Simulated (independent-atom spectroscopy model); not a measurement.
X-ray reflectivity of Zr / TiN / Si₃N₄ / GaAs / GaN

Calculated: specular X-ray reflectivity by Parratt recursion with Névot-Croce roughness and Henke factors; no beam divergence or background; θ is the grazing angle of incidence, not 2θ. Photon energy 17479.3 eV; layers from the top.

| layer | density (g/cm³) | thickness (nm) | roughness of its top (nm) |
| --- | --- | --- | --- |
| Zr | 6.15 | 2.24 | 0.55 |
| TiN | 4.74 | 14.5 | 0.75 |
| Si₃N₄ | 2.8 | 28.7 | 0.7 |
| GaAs | 4.87 | 3.21 | 0.89 |
| GaN | 6.15 | substrate | 0.83 |

(θ (°), log₁₀ R): (0.060, -0.01), (0.070, -0.01), (0.080, -0.01), (0.090, -0.01), (0.100, -0.01), (0.110, -0.02), (0.120, -0.06), (0.130, -0.03), (0.140, -0.15), (0.150, -0.09), (0.160, -0.33), (0.170, -1.60), (0.180, -0.99), (0.190, -1.91), (0.200, -1.63), (0.210, -1.22), (0.220, -1.42), (0.230, -1.80), (0.240, -1.70), (0.250, -1.71), (0.260, -2.08), (0.270, -2.66), (0.280, -2.51), (0.290, -2.44), (0.300, -2.49), (0.310, -2.40), (0.320, -2.32), (0.330, -2.34), (0.340, -2.40), (0.350, -2.50), (0.360, -2.71), (0.370, -2.97), (0.380, -3.04), (0.390, -3.08), (0.400, -3.28), (0.410, -3.26), (0.420, -2.97), (0.430, -2.88), (0.440, -3.02), (0.450, -3.20), (0.460, -3.13), (0.470, -3.08), (0.480, -3.30), (0.490, -3.83), (0.500, -3.81), (0.510, -3.55), (0.520, -3.66), (0.530, -3.96), (0.540, -3.70), (0.550, -3.45)

The reflectivity stays below one half from 0.16° on. Away from its ends the grid shows 11 minima deeper than 0.02 in log₁₀ R, and log₁₀ R is -3.4 at 0.55°.
